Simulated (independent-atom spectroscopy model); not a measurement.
**YNiGe₃: photoelectron survey**

Material: YNiGe₃, density 6.788 g/cm³ (from a DFT-relaxed cell). Simulated survey. Each area is atoms × Dirac-Hartree-Slater cross section × dipole angular factor (unpolarised light) × TPP-2M mean free path, with flat transmission and tabulated elemental binding energies, so there are no chemical shifts. The TPP-2M gap parameter is set to 0, which shortens the paths if the solid is an insulator. At this photon energy non-dipole terms are ignored and TPP-2M is extrapolated. Listed are full shells bound by more than 14 eV, with kinetic energy above 150 eV and area above 1 % of the strongest (a doublet is listed only if both partners pass the cuts on binding and kinetic energy, and then whole if its stronger partner passes 1 %); Auger lines and the 2s levels of N, O and F are left out, and shallow levels are bands in real solids.

Conditions: photon energy 5414.7 eV, 60° between source and analyser.

| binding energy (eV) | assignment | relative intensity |
| --- | --- | --- |
| 23.1 | Y 4p3/2 | 1.7 |
| 24.4 | Y 4p1/2 | 0.96 |
| 29.2 | Ge 3d5/2 | 1.3 |
| 29.8 | Ge 3d3/2 | 0.91 |
| 43.8 | Y 4s | 1.9 |
| 66.2 | Ni 3p3/2 | 2.6 |
| 68.0 | Ni 3p1/2 | 1.4 |
| 110.8 | Ni 3s | 4.2 |
| 120.8 | Ge 3p3/2 | 15.2 |
| 124.9 | Ge 3p1/2 | 8.3 |
| 155.8 | Y 3d5/2 | 2.4 |
| 157.7 | Y 3d3/2 | 1.7 |
| 180.1 | Ge 3s | 19.1 |
| 298.8 | Y 3p3/2 | 13.3 |
| 310.6 | Y 3p1/2 | 7.3 |
| 392.0 | Y 3s | 11.5 |
| 852.7 | Ni 2p3/2 | 18.4 |
| 870.0 | Ni 2p1/2 | 9.8 |
| 1008.6 | Ni 2s | 24.8 |
| 1217.0 | Ge 2p3/2 | 100.0 |
| 1248.1 | Ge 2p1/2 | 53.8 |
| 1414.6 | Ge 2s | 99.4 |
| 2080.0 | Y 2p3/2 | 68.9 |
| 2156.0 | Y 2p1/2 | 37.1 |
| 2373.0 | Y 2s | 42.8 |

Q: How do the shares of the listed intensity compare with the atomic fractions?

A: Ge: 54.3 % of the intensity, 60.0 % of the atoms; Y: 34.6 % of the intensity, 20.0 % of the atoms; Ni: 11.1 % of the intensity, 20.0 % of the atoms. Subshell cross sections and mean free paths differ from peak to peak.
